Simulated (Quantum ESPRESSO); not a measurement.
Field gradients of GeF$_{2}$ from the PAW reconstruction of the field gradient on a scalar-relativistic PBE ground state (a modified build of Quantum ESPRESSO, JTH datasets), 22.5 Ha, k-mesh 3×4×5 through Γ:

```xyz
12
Lattice="8.2976 0.0000 0.0000 0.0000 5.2570 0.0000 0.0000 0.0000 4.3439" Properties=species:S:1:pos:R:3 pbc="T T T"
Ge     7.3578     3.9428     3.2284
Ge     0.9398     1.3143     1.1155
Ge     5.0886     1.3143     1.0565
Ge     3.2090     3.9428     3.2874
F      5.9852     3.9428     0.0890
F      2.3124     1.3143     4.2549
F      6.4612     1.3143     2.2609
F      1.8364     3.9428     2.0830
F      0.0000     2.6285     0.0000
F      4.1488     2.6285     2.1719
F      4.1488     0.0000     2.1719
F      0.0000     0.0000     0.0000
```
Geometry: a computed entry of the Materials Project; it was not checked against measured cells. It is GeF2 in Pnma; whether this form has been observed was not checked. Stability against distortions was not tested. Forces on the atoms reach 0.55 eV/Å at this level.

Vzz is the sum of three terms, each taken along its main axis: the smooth valence density, the ions (nucleus and frozen core) with the augmentation charges of all other spheres, and the all-electron minus smooth density in the atom's own sphere. The split hangs on the datasets.  Cores are frozen. Against all-electron runs on small test molecules, this scheme's |Vzz| missed by −6 to +4 % (−29 % in KF) on F. Ge had no test against all-electron runs.

```
site                      smooth valence density  ions and other spheres  own sphere  Vzz (a.u.)
------------------------  ----------------------  ----------------------  ----------  ----------
Ge (atoms 1, 2, 3, 4)                     -0.076                   0.027           …           …
F1 (atoms 5, 6, 7, 8)                     -0.096                   0.277           …           …
F2 (atoms 9, 10, 11, 12)                  -0.148                   0.433           …           …
```

Fill in the missing entries.


- Ge (atoms 1, 2, 3, 4), own sphere: -1.673
- Ge (atoms 1, 2, 3, 4), Vzz (a.u.): -1.722
- F1 (atoms 5, 6, 7, 8), own sphere: 0.793
- F1 (atoms 5, 6, 7, 8), Vzz (a.u.): 0.974
- F2 (atoms 9, 10, 11, 12), own sphere: 1.288
- F2 (atoms 9, 10, 11, 12), Vzz (a.u.): 1.572
